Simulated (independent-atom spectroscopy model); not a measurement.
**MnZn₂WO₆: ion backscattering**

Material: MnZn₂WO₆, density 6.645 g/cm³ (from a DFT-relaxed cell). Calculated for a thin film: kinematic factor at the mean atomic weight, Rutherford cross section in the laboratory frame with L'Ecuyer screening, area = atoms × cross section. Energy loss, isotope splitting and nuclear resonances are left out, resolution is ideal, and atoms about as light as the ion give no peak.

Conditions: 2.3 MeV ⁴He ions, scattering angle 150°.

| energy (keV) | assignment | relative intensity | kinematic factor | cross section (b/sr) |
| --- | --- | --- | --- | --- |
| 885 | O | 6.3 | 0.3848 | 0.0643 |
| 1752 | Mn | 11.4 | 0.7615 | 0.695 |
| 1830 | Zn | 33.0 | 0.7955 | 1.00 |
| 2120 | W | 100.0 | 0.9219 | 6.08 |

Q: How do the shares of the listed intensity compare with the atomic fractions?

A: W: 66.3 % of the intensity, 10.0 % of the atoms; Zn: 21.9 % of the intensity, 20.0 % of the atoms; Mn: 7.6 % of the intensity, 10.0 % of the atoms; O: 4.2 % of the intensity, 60.0 % of the atoms. The Rutherford cross section grows roughly as Z².
